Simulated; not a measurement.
Here is the system:

NiS₂:
```cif
data_Ni2S4
_chemical_formula_sum 'Ni2 S4'
_space_group_name_H-M_alt 'P21/c'
_space_group_IT_number 14
_space_group_name_Hall '-P 2ybc'
_cell_length_a 3.94043
_cell_length_b 5.21941
_cell_length_c 5.31361
_cell_angle_alpha 90.000
_cell_angle_beta 114.498
_cell_angle_gamma 90.000
loop_
_atom_site_label
_atom_site_type_symbol
_atom_site_symmetry_multiplicity
_atom_site_Wyckoff_symbol
_atom_site_fract_x
_atom_site_fract_y
_atom_site_fract_z
_atom_site_occupancy
Ni1 Ni 2 c 0.00000 0.00000 0.50000 1
S1 S 4 e 0.15737 0.88303 0.17059 1
```

This is the r²SCAN+D4-relaxed structure.

Problem. All from r²SCAN+D4 in a plane-wave PAW code, unless another level is named. Give the Bader charges.

Solution. Ni +0.58, S -0.29 e.

Space group P2_1/c. The first step of the workflow began from a Materials Project structure, measured or hypothetical; the Crystallography Open Database copy checked does not list it. COD files the formula under space group No. 205, so this cell is another polymorph or a model. Its standing as an ambient phase is unchecked. The cell was relaxed with r²SCAN+D4 under the symmetry of its start; its stability against distortions is not shown here. The run is not spin-polarised.

Potentials: the later of the program's two PAW sets.
